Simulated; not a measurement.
Ta2O5 (space group Pmmm)

```yaml
crystal:
  lattice:
    - [3.67000, 0.00000, 0.00000]
    - [0.00000, 3.85904, 0.00000]
    - [0.00000, 0.00000, 6.43338]
  atoms:
    - { symbol: O, position: [0.00000, 0.00000, 0.32075] }
    - { symbol: O, position: [0.00000, 0.00000, 0.67925] }
    - { symbol: O, position: [0.50000, 0.50000, 0.50000] }
    - { symbol: Ta, position: [0.50000, 0.00000, 0.50000] }
    - { symbol: O, position: [0.50000, 0.00000, 0.00000] }
    - { symbol: Ta, position: [0.00000, 0.00000, 0.00000] }
    - { symbol: O, position: [0.00000, 0.50000, 0.00000] }
```

The slice is a (0 -1 1) plane (indices of the conventional cell) through the point (0.500, 0.000, 0.000) (fractional), spanned by u = [100] and v = [011] in vectors of this cell: u (3.67 Å) and v (7.50 Å, at 90° to u). It covers one period; positions are fractions (u, v).

Computed with PBEsol (plane waves to 420 eV, PAW, scalar-relativistic). k mesh 7×7×4. Inside the PAW spheres the values are not all-electron values, and peaks at nuclei hang on which shells count as valence. Spin-orbit coupling is left out, though Ta is heavy. Ta2O5 is run without spin polarisation. Ta2O5 was relaxed with its symmetry unable to fall. The relaxation of Ta2O5 began in Pccm and ended in this group.

Three fields on this plane, each scaled to ten steps between its own extremes (0 low, 9 high; the total valence density on a logarithmic scale, the potential cut 8 eV below its top; x marks points blanked near nuclei; v = 0 in the bottom row):

Map A
```
|xxx00xxxxx00xx|
|xxx00xxxxx00xx|
|34300000000034|
|77640000000467|
|77764311134677|
|77777665667777|
|66778888888776|
|66678999998766|
|56678999998766|
|55678999998765|
|24578999998754|
|xxx689999986xx|
|xxx589999985xx|
|xxxx8999998xxx|
|xxx589999985xx|
|xxx689999986xx|
|24578999998754|
|55678999998765|
|56678999998766|
|66678999998766|
|66778888888776|
|77777665667777|
|77764311134677|
|77640000000467|
|34300000000034|
|xxx00xxxxx00xx|
|xxx00xxxxx00xx|
|xxxxxxxxxxxxxx|
```

Map B
```
|xxx44xxxxx44xx|
|xxx42xxxxx24xx|
|99720267620279|
|65310011100135|
|11000122210001|
|00001344431000|
|00001355531000|
|00001345431000|
|22100123210012|
|76410001000146|
|99841000001489|
|xxx840000048xx|
|xxx961000169xx|
|xxxx7200027xxx|
|xxx961000169xx|
|xxx840000048xx|
|99841000001489|
|76410001000146|
|22100123210012|
|00001345431000|
|00001355531000|
|00001344431000|
|11000122210001|
|65310011100135|
|99720267620279|
|xxx42xxxxx24xx|
|xxx44xxxxx44xx|
|xxxxxxxxxxxxxx|
```

Map C
```
|xxx11xxxxx11xx|
|xxx12xxxxx21xx|
|32111222221112|
|11000112110001|
|32100012100012|
|65310011100135|
|87520000000257|
|98520000000258|
|87420000000247|
|54210000000124|
|22100000000012|
|xxx000000000xx|
|xxx000000000xx|
|xxxx0000000xxx|
|xxx000000000xx|
|xxx000000000xx|
|22100000000012|
|54210000000124|
|87420000000247|
|98520000000258|
|87520000000257|
|65310011100135|
|32100012100012|
|11000112110001|
|32111222221112|
|xxx12xxxxx21xx|
|xxx11xxxxx11xx|
|xxxxxxxxxxxxxx|
```

Assign the maps to these fields: density of the lowest conduction band (whole band as if filled, smooth part); electron localisation function (ELF); electrostatic potential energy of an electron, from the cell's mean.

A is the electrostatic potential energy of an electron, from the cell's mean; B is the electron localisation function (ELF); C is the density of the lowest conduction band (whole band as if filled, smooth part).
